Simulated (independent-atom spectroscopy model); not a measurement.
# Na₃LiMn₅O₉: X-ray fluorescence

Material: Na₃LiMn₅O₉, density 4.149 g/cm³ (from a DFT-relaxed cell). Calculated with the Sherman equation for a thick sample under monochromatic light: primary fluorescence only, ideal detector. Only a fixed set of main lines is modelled (Kα, Kβ; from Sc Lℓ, Lη, Lα, Lβ1-4,6,15, Lγ1-3; from Gd Mα and Mβ, which are rough), and Siegbahn partners within 80 eV are merged at their weighted mean. Lines under 1 keV or 0.3 % are left out.

Conditions: 20.216 keV photons, incidence 30°, take-off 60° from the surface.

```csv
energy (keV),assignment,relative intensity,depth (μm)
5.895,"Mn Kα1,2",100.0,25
6.490,"Mn Kβ1,3",16.2,30
```

The depth is the 1/e sampling depth of each line in this geometry.

No peak is listed for Na, Li, O: its lines are not excited, lie outside the range or fall under the cut.
